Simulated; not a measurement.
An input:

Input:
```yaml
crystal:
  lattice:
    - [2.7646864361, 0.0, 0.0]
    - [0.0, 2.7646864361, 0.0]
    - [0.0, 0.0, 4.0039466676]
  atoms:
    - { symbol: Al, position: [0.5, 0.5, 0.5] }
    - { symbol: Ti, position: [0.0, 0.0, 0.0] }
kpoints:
  mp_grid: { grid: [15, 15, 10] }
  band_path:
    path:
      - [[0.0, 0.0, 0.0], [0.0, 0.5, 0.0], [0.5, 0.5, 0.0], [0.0, 0.0, 0.0], [0.0, 0.0, 0.5], [0.0, 0.5, 0.5], [0.5, 0.5, 0.5], [0.0, 0.0, 0.5]]  # Γ-X-M-Γ-Z-R-A-Z
      - [[0.0, 0.5, 0.0], [0.0, 0.5, 0.5]]  # X-R
      - [[0.5, 0.5, 0.0], [0.5, 0.5, 0.5]]  # M-A
    npoints: 12
basis: { xc_grid: 2 }
hamiltonian:
  xc: lda
  pseudopotentials: { kind: paw }
scf:
  n_extra_bands: 8
  convergence: { dr2_threshold: 0.0000000001 }
  occupations: { method: gaussian, width: 0.1 }
checkpoint: { write: metal.run }
output:
  forces: true
  stress: true
  eigenvalues: true
  cutoff_correction: 700 eV
  dos:
    e_range: [-15.0, 12.0]
    de: 0.05
    nscf_kmesh: { grid: [22, 22, 16] }
    projected: { site_lists: { cell: [Al, Ti] } }
```

**Question.** How many symmetry operations and irreducible k-points will the run report?

**Answer.** 16 operations, 216 of 2250 k-points.

**Question.** With a cutoff of 420 eV, how many plane waves at Γ?

**Answer.** 617.

It took around 17 core-seconds (rough) on shared server cores.

Space group P4/mmm (L1₀ or tetragonal B2). The cell was relaxed with LDA under the symmetry of its start; of distortions, only those at the zone centre were tested. The run is not spin-polarised.

Potentials: the later of the program's two PAW sets.

The program is a plane-wave DFT code.
